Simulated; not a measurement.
AlN:
```cif
data_AlN
_chemical_formula_sum 'Al1 N1'
_space_group_name_H-M_alt 'Pm-3m'
_space_group_IT_number 221
_space_group_name_Hall '-P 4 2 3'
_cell_length_a 2.59339
_cell_length_b 2.59339
_cell_length_c 2.59339
_cell_angle_alpha 90.000
_cell_angle_beta 90.000
_cell_angle_gamma 90.000
loop_
_atom_site_label
_atom_site_type_symbol
_atom_site_symmetry_multiplicity
_atom_site_Wyckoff_symbol
_atom_site_fract_x
_atom_site_fract_y
_atom_site_fract_z
_atom_site_occupancy
Al1 Al 1 a 0.00000 0.00000 0.00000 1
N1 N 1 b 0.50000 0.50000 0.50000 1
```

Relaxed with PBEsol.

Question: Decompose the optical modes at the zone centre into irreducible representations, and say which are infrared and Raman allowed.

Answer: Point group m-3m: Γ_opt = T1u. Infrared: T1u. Raman: none.

Question: Assign frequencies (DFPT, DFT-PBEsol with PAW potentials).

Answer: T1u 265i cm⁻¹.

A made-up cell: these elements were put on the sites of a structure type; neither database checked (COD, Materials Project) lists it. It is not the phase usual at ambient conditions (space group No. 186, 216). Symmetry was held in the PBEsol relaxation. At this level the phase is dynamically unstable (imaginary phonons). As this level gives no gap, phonon frequencies hold no LO–TO term and depend on the k-mesh and smearing (Fermi–Dirac, 0.1 eV here).

Potentials: the earlier of the program's two PAW sets. The files were generated under PBE; for other functionals the program regenerates the frozen cores, and for LDA and PBEsol the local potential too.
